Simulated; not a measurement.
TiSe₂ (CdI2 type, P-3m1), DFT-r²SCAN with PAW potentials, all energies at zero smearing, with the estimated change up to a 700 eV cutoff added, with one set of potentials and settings (totals compare only within such a set). Cell of 3 atoms (1 Ti, 2 Se): -13464.537 eV.

```json
[
 {"element": "Ti", "reference phase": "P6/mmm, 3 atoms in the cell", "E (eV/atom)": "-2504.3896"},
 {"element": "Se", "reference phase": "P3_121, 3 atoms in the cell", "E (eV/atom)": "-5478.1269"}
]
```

Formation energy per atom, worked out: (-13464.537 − 1×(-2504.3896) − 2×(-5478.1269))/3 = -1.298 eV/atom (-125 kJ per mol of atoms), at 0 K, without zero-point energy or fitted corrections.

The r²SCAN relaxation kept the symmetry of its start. The run is not spin-polarised. A crystal of weakly bound layers computed without a dispersion correction: the cell and the soft elastic constants depend strongly on that. The references are the lowest solids computed at this level, not always the standard phases.

Potentials: the later of the program's two PAW sets.
